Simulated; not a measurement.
ZrP4Si2:
```xyz
7
Lattice="3.6120 0.0000 0.0000 -1.8060 3.1281 0.0000 0.0000 0.0000 45.0000" Properties=species:S:1:pos:R:3 pbc="T T F"
P      0.0000     2.0854    17.7428
Si     1.8060     1.0427    18.7069
P      1.8060     1.0427    20.9285
Zr     0.0000     0.0000    22.5000
P      0.0000     2.0854    24.0715
Si     0.0000     2.0854    26.2931
P      1.8060     1.0427    27.2572
```
The layer is periodic in x and y and isolated along z.

In-plane strain on the PBE-relaxed layer, atoms relaxed; the unnamed program at the PBE level (PAW). Strained cells keep their symmetry and size, so buckling under compression is not allowed; words on stability below refer to the unstrained layer.

```csv
strain x / y (%),ΔE (meV/atom),tension xx (N/m),tension yy (N/m),thickness (Å),work function (eV)
-4 / -4,33.7,-8.64,-8.64,9.77,4.89
-2 / -2,8.3,-4.27,-4.27,9.64,4.98
-1 / 0,0.8,-1.55,-0.49,9.54,5.05
0 / 0,0.0,-0.01,-0.01,9.51,5.07
1 / 0,0.8,1.52,0.45,9.49,5.09
2 / 2,7.9,3.81,3.81,9.40,5.15
4 / 4,30.9,7.19,7.19,9.30,5.21
```

Space group P-3m1 (MA2Z4 (octahedral core, outer Z over the far inner Z)-type). The layer was typed in or built on a layer type; whether it exists free-standing was not checked. Symmetry was held in the PBE relaxation; whether a distortion lowers the energy is not shown. No spin polarisation was allowed.

Potentials: the later of the program's two PAW sets.
